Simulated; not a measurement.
# Run, SnPd2

The input, for the program (plane waves, PAW):

```yaml
crystal:
  lattice:
    - [1.71227385, 2.96574308, 0.0]
    - [-1.71227385, 2.96574308, 0.0]
    - [0.0, 0.0, 5.51378312]
  atoms:
    - { symbol: Sn, position: [0.0, 0.0, 0.0] }
    - { symbol: Pd, position: [0.3333, 0.3334, 0.249] }
    - { symbol: Pd, position: [0.6667, 0.6666, 0.751] }
  symmetry: { tolerance: 0.0003 }
kpoints:
  mp_grid: { grid: [11, 11, 6], shift: [0, 0, 0] }
  band_path:
    path:
      - [0.0, 0.0, 0.0]
      - [0.49999993, 0.50000002, 0.0]
      - [0.33333329, 0.66666676, 0.0]
      - [0.0, 0.0, 0.0]
      - [0.0, 0.0, 0.5]
      - [0.49999993, 0.50000002, 0.5]
      - [0.33333329, 0.66666676, 0.5]
      - [0.0, 0.0, 0.5]
      - [0.49999993, 0.50000002, 0.5]
      - [0.49999993, 0.50000002, 0.0]
      - [0.33333329, 0.66666676, 0.5]
    npoints: 6
magnetization:
  spin_polarized: false
scf:
  occupations: { method: methfessel_paxton, width: 0.2833 }
  lower_state_search: "off"
  max_iter: 200
hamiltonian:
  pseudopotentials: { kind: paw }
  xc: r2scan
basis:
  ecutwfc: 500
  fft_grid_basis: typed
output:
  forces: true
  stress: true
  eigenvalues: true
  bader: true
  populations: true
  elf: true
  write_potential: true
  volumetric_format: npy
  dos:
    e_range: [-12, 8]
    de: 0.05
    projected: { site_lists: { Pd: [Pd], Sn: [Sn] } }
checkpoint:
  read: saved_state
```

The run starts from an earlier solution of this cell. 

Excerpt of what it printed:

```
SCF iter   1: F=—  Δρ=1.71e-3  dr2=7.61e-4  dr2_τ=5.54e-3
SCF iter   2: F=—  S|Δr|=    0.00e0  Δρ=9.76e-4  dr2=4.49e-4  dr2_τ=3.90e-5
SCF iter   3: F=—  S|Δr|=    0.00e0  Δρ=2.34e-4  dr2=7.30e-5  dr2_τ=4.62e-6
SCF iter   4: F=—  S|Δr|=    0.00e0  Δρ=7.99e-5  dr2=5.29e-6  dr2_τ=2.45e-7
SCF iter   5: F=—  S|Δr|=    0.00e0  Δρ=3.05e-5  dr2=6.83e-7  dr2_τ=4.77e-8
SCF iter   6: F=—  S|Δr|=    0.00e0  Δρ=1.66e-5  dr2=2.03e-7  dr2_τ=1.30e-8
SCF iter   7: F=-20008.8671 eV  S|Δr|=    0.00e0  Δρ=5.01e-6  dr2=2.38e-8  dr2_τ=1.65e-9
Free energy (F): -20008.8671 eV
Harris-Foulkes:  -20008.8671 eV  (|F-HF|=6.54e-9)
Internal energy: -20008.8635 eV  (E = F + TS)
E sigma→0 (E₀):  -20008.8662 eV
Entropy (-TS):   -0.0037 eV (-1.217 meV/atom)
Fermi energy:    15.8975 eV
--- Forces (eV/Å), atoms counted from 1 ---
  atom   1  Sn     0.0000     0.0000     0.0000
  atom   2  Pd     0.0000     0.0000     4.6012
  atom   3  Pd     0.0000     0.0000    -4.6012
--- Stress (GPa, compression-positive) ---
       28.6490       0.0000       0.0000
        0.0000      28.6490       0.0000
        0.0000       0.0000      23.9034
  P = ⅓ Tr σ = 27.0671 GPa (270.671 kbar)
--- Bader charges: 3 sites ---
  site symbol  charge [e]  shift [e]
     0     Sn      0.9744     0.0102
     1     Pd     -0.4872     0.0051
     2     Pd     -0.4872     0.0051
```

Origin: a known structure type with other elements, at an estimated volume, so it need not be a known compound. Caveats: atoms or cell far from equilibrium; wide smearing.

Timing: the run behind this (3 atoms in its input) needed 40 s of wall time on one thread (processor not recorded). The program was a development build.
